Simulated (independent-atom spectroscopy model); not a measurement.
## X-ray reflectivity of LiF / InP

Simulated: specular X-ray reflectivity by Parratt recursion with Névot-Croce roughness and Henke factors; no beam divergence or background; θ is the grazing angle of incidence, not 2θ. Photon energy 8047.8 eV; layers from the top.

| layer | density (g/cm³) | thickness (nm) | roughness of its top (nm) |
| --- | --- | --- | --- |
| LiF | 2.36 | 2.33 | 0.45 |
| InP | 4.81 | substrate | 0.72 |

(θ (°), log₁₀ R): (0.100, -0.02), (0.150, -0.03), (0.200, -0.05), (0.250, -0.09), (0.300, -0.35), (0.350, -1.06), (0.400, -1.50), (0.450, -1.86), (0.500, -2.17), (0.550, -2.46), (0.600, -2.74), (0.650, -3.01), (0.700, -3.28), (0.750, -3.57), (0.800, -3.87), (0.850, -4.20), (0.900, -4.56), (0.950, -4.93), (1.000, -5.19), (1.050, -5.19), (1.100, -5.07), (1.150, -4.95), (1.200, -4.87), (1.250, -4.82), (1.300, -4.80), (1.350, -4.79), (1.400, -4.80), (1.450, -4.83), (1.500, -4.86), (1.550, -4.90), (1.600, -4.95), (1.650, -5.01), (1.700, -5.08), (1.750, -5.15), (1.800, -5.22), (1.850, -5.30), (1.900, -5.39), (1.950, -5.48), (2.000, -5.57), (2.050, -5.67)

The reflectivity stays below one half from 0.3° on. Away from its ends the grid shows 1 minimum deeper than 0.02 in log₁₀ R, and log₁₀ R is -5.7 at 2.05°.
